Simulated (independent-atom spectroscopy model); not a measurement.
**Ba₂SmSbO₆: ion backscattering**

Material: Ba₂SmSbO₆, density 6.945 g/cm³ (from a cell in the Crystallography Open Database). Calculated for a thin film: kinematic factor at the mean atomic weight, Rutherford cross section in the laboratory frame with L'Ecuyer screening, area = atoms × cross section. Energy loss, isotope splitting and nuclear resonances are left out, resolution is ideal, and atoms about as light as the ion give no peak.

Conditions: 1.5 MeV ⁴He ions, scattering angle 120°.

```tsv
energy (keV)	assignment	relative intensity	kinematic factor	cross section (b/sr)
695	O	5.8	0.4635	0.243
1359	Sb	41.5	0.9061	10.5
1374	Ba	100.0	0.9162	12.6
1385	Sm	61.2	0.9232	15.5
```
